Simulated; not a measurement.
Ge2Sb2Te5:
```yaml
crystal:
  lattice:
    - [2.10719, 1.21659, 17.20736]
    - [-2.10719, 1.21659, 17.20736]
    - [0.00000, -2.43317, 17.20736]
  atoms:
    - { symbol: Te, position: [0.00000, 0.00000, 0.00000] }
    - { symbol: Ge, position: [0.69976, 0.69976, 0.69976] }
    - { symbol: Te, position: [0.39876, 0.39876, 0.39876] }
    - { symbol: Sb, position: [0.10435, 0.10435, 0.10435] }
    - { symbol: Te, position: [0.80456, 0.80456, 0.80456] }
    - { symbol: Te, position: [0.19544, 0.19544, 0.19544] }
    - { symbol: Sb, position: [0.89565, 0.89565, 0.89565] }
    - { symbol: Te, position: [0.60124, 0.60124, 0.60124] }
    - { symbol: Ge, position: [0.30024, 0.30024, 0.30024] }
```

Relaxed with PBE+D3(BJ). Special points in fractions of this cell's reciprocal vectors: Γ (0.000, 0.000, 0.000); T (0.500, 0.500, 0.500); H2 (0.830, 0.170, 0.500); H0 (0.500, -0.170, 0.170); L (0.500, 0.000, 0.000); S0 (0.335, -0.335, 0.000); S2 (0.665, 0.000, 0.335); F (0.500, 0.000, 0.500).

Question: List the band energies nearest the valence-band maximum at these points for plane-wave PAW PBE+D3(BJ).

Answer: In eV from the valence-band maximum; about four levels below and three above (degenerate sets whole), none deeper than 8.9 eV; points with the same levels are listed once.

```
k                           below           above
--  -----------------------------  --------------
Γ    -1.36 -1.36 -1.08 -0.84 0.00  0.30 0.30 0.35
T   -1.46 -1.46 -1.43 -0.63 -0.17  0.35 0.35 0.58
H2        -2.09 -1.44 -1.06 -0.83  0.71 0.98 1.52
L         -1.65 -1.49 -1.46 -1.17  0.45 0.53 0.76
S0        -2.10 -1.32 -1.21 -0.80  0.67 1.08 1.33
F         -2.16 -2.09 -1.65 -0.68  0.25 0.89 1.28
```

Space group R-3m. The start of the workflow was typed in or built on a structure type; neither database checked (COD, Materials Project) lists it. It is not the phase usual at ambient conditions (space group No. 164). The PBE+D3(BJ) relaxation kept the symmetry of its start; its stability against distortions is not shown here. Scalar-relativistic: spin–orbit coupling is off unless named, which matters more the heavier the elements.

Potentials: the later of the program's two PAW sets.
